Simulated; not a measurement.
The relaxed structure here is a generated cell of TaAs: the first start was made by placing the elements on the sites of a structure type, and the end was not matched to a known phase here, so it may be hypothetical. Known forms of TaAs include space group No. 109.

A relaxed structure of TaAs. All values below come from r2SCAN (plane waves to 500 eV, PAW, scalar-relativistic).

```
CELL_PARAMETERS angstrom
      3.58530     0.00000     0.00000
      0.00000     4.83451     0.00000
     -1.79218     0.00000     4.54578
ATOMIC_POSITIONS crystal
  Ta 0.20977 0.75000 0.41962
  Ta 0.79023 0.25000 0.58038
  As 0.90942 0.75000 0.81906
  As 0.09058 0.25000 0.18094
```

Problem. Find the space group and the Wyckoff positions (tolerance 0.01 Å).

Solution. Space group Cmcm (No. 63); a = 3.5853 Å, b = 9.0916 Å, c = 4.8345 Å, α = β = γ = 90.00°

```csv
atom,site,symmetry,x,y,z
Ta,4c,m2m,0.0000,0.2099,0.2500
As,4c,m2m,0.0000,0.0904,0.7500
```

Problem. Give the shortest distances between elements (the closest pairs, up to four, under 3.6 Å).

Solution. As–Ta 2.55 Å; As–As 2.92 Å; Ta–Ta 3.10 Å.

```yaml
volume_per_atom: 19.70 Å³
band_gap: no gap (metallic)
Density of states at the Fermi level: about 0.46 states/eV/atom (0.05 eV Fermi–Dirac broadening, 14×10×10 k-mesh)
```

No spin polarisation in the result.

The run could not lose the symmetry of its start; a randomly shaken copy of 8 atoms returns to this structure.
